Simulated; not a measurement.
YGe₂P₄:
```
CELL_PARAMETERS angstrom
      3.73160     0.00000     0.00000
     -1.86580     3.23166     0.00000
      0.00000     0.00000    46.00000
ATOMIC_POSITIONS crystal
  P  0.33333 0.66667 0.39189
  Ge 0.66667 0.33333 0.41374
  P  0.66667 0.33333 0.46327
  Y  0.00000 0.00000 0.50000
  P  0.33333 0.66667 0.53673
  Ge 0.33333 0.66667 0.58626
  P  0.66667 0.33333 0.60811
```
Free-standing layer in the xy plane with vacuum along z and no interaction between images.

Relaxed with r²SCAN+D4. Special points in fractions of this cell's reciprocal vectors: Γ (0.000, 0.000, 0.000); M (0.500, 0.000, 0.000); K (0.333, 0.333, 0.000).

Question: List the band energies nearest the Fermi level at these points for DFT-r²SCAN+D4 with PAW potentials.

Answer: In eV from the Fermi level; about four levels below and three above (degenerate sets whole), none deeper than 8.9 eV; points with the same levels are listed once.

| k | below | above |
|---|---|---|
| Γ | -1.23 -1.23 -0.98 -0.60 -0.60 | 1.07 1.07 1.16 |
| M | -2.85 -1.64 -0.89 -0.88 | 0.20 0.79 1.58 |
| K | -2.30 -1.21 -1.18 -1.18 | 2.47 2.47 3.53 |

Space group P-3m1 (MA2Z4 (octahedral core, outer Z over the far inner Z)-type). The layer was typed in or built on a layer type; whether it exists free-standing was not checked. The cell was relaxed with r²SCAN+D4 under the symmetry of its start; its stability against distortions is not shown here. The workflow began spin-polarised and lost its moments. Spin–orbit coupling is left out wherever it is not named.

Potentials: the later of the program's two PAW sets.
